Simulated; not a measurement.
A starting guess for Br:

```yaml
crystal:
  lattice:
    - [3.33500, -2.24000, 0.00000]
    - [3.33500, 2.24000, 0.00000]
    - [0.00000, 0.00000, 8.72000]
  atoms:
    - { symbol: Br, position: [0.63500, 0.36500, 0.39000] }
    - { symbol: Br, position: [0.86500, 0.13500, 0.89000] }
    - { symbol: Br, position: [0.13500, 0.86500, 0.11000] }
    - { symbol: Br, position: [0.36500, 0.63500, 0.61000] }
```

Question: What pressure and largest force component does LDA (plane waves, PAW) find here?

Answer: -0.5 GPa and 0.92 eV/Å.

Question: Cell and atoms are relaxed under the start's symmetry. What changes?

Answer: The volume shrinks by 15.7 % and the energy changes by -95 meV/atom; space group Cmce. Structure at the end of this first relaxation, on a coarse k-mesh:
```yaml
crystal:
  lattice:
    - [3.32112, -1.96831, 0.00000]
    - [3.32112, 1.96831, 0.00000]
    - [0.00000, 0.00000, 8.39651]
  atoms:
    - { symbol: Br, position: [0.66265, 0.33735, 0.37920] }
    - { symbol: Br, position: [0.83735, 0.16265, 0.87920] }
    - { symbol: Br, position: [0.16265, 0.83735, 0.12080] }
    - { symbol: Br, position: [0.33735, 0.66265, 0.62080] }
```

The cell was relaxed with LDA under the symmetry of its start. The substance is a gas or liquid at ambient conditions; this is its low-temperature solid. A crystal of weakly bound units computed without a dispersion correction: the cell and the soft elastic constants depend strongly on that.

Potentials: the later of the program's two PAW sets.
